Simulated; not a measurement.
Sn:
```
Sn
1.0
    3.11645     0.00000     0.00000
   -1.55822     2.69892     0.00000
    0.00000     0.00000    26.00000
Sn
1
Direct
  0.00000   0.00000   0.50000
```
Free-standing layer in the xy plane with vacuum along z and no interaction between images.

In-plane strain on the r²SCAN+D4-relaxed layer, atoms relaxed; r²SCAN+D4 (plane waves, PAW). Strained cells keep their symmetry and size, so buckling under compression is not allowed; words on stability below refer to the unstrained layer.

```json
[
 {"strain x / y (%)": "-4 / -4", "ΔE (meV/atom)": "?", "tension xx (N/m)": "?", "tension yy (N/m)": "?", "work function (eV)": "?"},
 {"strain x / y (%)": "-2 / -2", "ΔE (meV/atom)": "?", "tension xx (N/m)": "?", "tension yy (N/m)": "?", "work function (eV)": "?"},
 {"strain x / y (%)": "-1 / 0", "ΔE (meV/atom)": "0.9", "tension xx (N/m)": "-0.31", "tension yy (N/m)": "-0.34", "work function (eV)": "4.40"},
 {"strain x / y (%)": "0 / 0", "ΔE (meV/atom)": "0.0", "tension xx (N/m)": "0.00", "tension yy (N/m)": "0.00", "work function (eV)": "4.40"},
 {"strain x / y (%)": "1 / 0", "ΔE (meV/atom)": "0.9", "tension xx (N/m)": "0.34", "tension yy (N/m)": "0.25", "work function (eV)": "4.39"},
 {"strain x / y (%)": "2 / 2", "ΔE (meV/atom)": "12.4", "tension xx (N/m)": "1.10", "tension yy (N/m)": "1.10", "work function (eV)": "4.38"},
 {"strain x / y (%)": "4 / 4", "ΔE (meV/atom)": "45.4", "tension xx (N/m)": "1.92", "tension yy (N/m)": "1.92", "work function (eV)": "4.37"}
]
```

Complete the blanks.


- -4 / -4, ΔE (meV/atom): 59.1
- -4 / -4, tension xx (N/m): -3.22
- -4 / -4, tension yy (N/m): -3.22
- -4 / -4, work function (eV): 4.36
- -2 / -2, ΔE (meV/atom): 13.8
- -2 / -2, tension xx (N/m): -1.36
- -2 / -2, tension yy (N/m): -1.36
- -2 / -2, work function (eV): 4.39

Space group P6/mmm (flat triangular-type). The layer was typed in or built on a layer type; whether it exists free-standing was not checked. It is flat by the symmetry kept. Symmetry was held in the r²SCAN+D4 relaxation; its stability against distortions is not shown here. The pairwise dispersion correction was not fitted to metals. Scalar-relativistic: spin–orbit coupling is off unless named, which matters more the heavier the elements.

Potentials: the later of the program's two PAW sets.
